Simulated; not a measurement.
## CsCl-type EuMn

The computed numbers are results of PBE+U (U_eff = 6 eV on Eu 4f), scalar-relativistic (collinear spin) in a plane-wave PAW code at 420 eV, Γ-centred 8×8×8 mesh, 0.05 eV Gaussian smearing. The datasets are the program's generated set soft_2.

```yaml
crystal:
  lattice:
    - [3.75956, 0.00000, 0.00000]
    - [0.00000, 3.75956, 0.00000]
    - [0.00000, 0.00000, 3.75956]
  atoms:
    - { symbol: Eu, position: [0.00000, 0.00000, 0.00000] }
    - { symbol: Mn, position: [0.50000, 0.50000, 0.50000] }
```

The start was a prototype's sites filled with these elements, not a measured cell.

Magnetic state: ferrimagnetic, site spin moments Eu 7.07; Mn -3.96 μB.

The cell is relaxed to zero pressure at this level.

Path: Γ–X–M–Γ–R–X | R–M, with Γ = (0.000, 0.000, 0.000), X = (0.000, 0.500, 0.000), M = (0.500, 0.500, 0.000), R = (0.500, 0.500, 0.500) in reciprocal vectors of the calculation's cell.

Problem. Is it a metal or an insulator, and if it has a gap, where are the band edges on this path?

Solution. A metal: bands cross the Fermi level.

Bands as a text map, energy in eV from the Fermi level (dashes), each leg drawn with the same width, + spin up, o spin down, # both:
```
  2.86 |     +  o#o +o o+       +       +o#       o  
  2.57 |+++   + ###+  o  +++++++o  o      o        oo
  2.29 |oo##ooo#  ++     ++#oooo+    o   #+#  o      
  2.00 |   ++      o+   +o#     o+      ++           
  1.71 |   o+++  +  o+ +#+o       + o ++    oo       
  1.43 |     ++++++++##o           +++++#++++++++++##
  1.14 |++++#+++++   #+o +++++++ o        ++      #++
  0.86 |       ++++ ++ + o++   +       o + +     #   
  0.57 |         +++#   #+      ++#++++++++ +++++    
  0.29 |     o ++++++++++          + +o++ ++  + o +++
  0.00 |------+------------------++---##-+-----#-+---
 -0.29 |     +     o     +      ++ ooo+ #   ooo +    
 -0.57 |    + o           +       +   ++     oo+ +   
 -0.86 |   +      o      +++   +   #+#   o  +++o  +  
 -1.14 |++++++ ooo   ##++   +++    + +o +  o  + ooo##
 -1.43 |      +  oo##  o          #   +oooo    +     
 -1.71 |       ## +     o              ++++#    +    
 -2.00 |+++++++++++++###+++++++++++###++++++#########
 -2.29 |  ++++#++++##+++##++   ++##+++##++++++##+++++
 -2.57 |ooooooo#oooo#++##oooooooo#ooooooooo#ooo o +++
 -2.86 |oooooo#ooooo ooooooooooo ooo ooooooo  ooooooo
 -3.14 |           oooooo+                        ooo
 -3.43 |     #           o      #                    
 -3.71 |                  o                          
 -4.00 |    #             +                          
 -4.29 |   o                   #                     
 -4.57 |   +               #                         
 -4.86 | o#                 o #                      
        Γ      X      M      Γ      R      XR       M
```

Run time: 15 s on 2 threads of Arm Neoverse V2, with other jobs on the host, peak memory 0.51 GiB.

With a Hubbard U or exact exchange the result depends on the state in which the open shell ends, and a lower one can't be excluded. Spin–orbit coupling, which matters for such heavy elements, is left out. Site moments are of spin, integrated over atomic spheres.
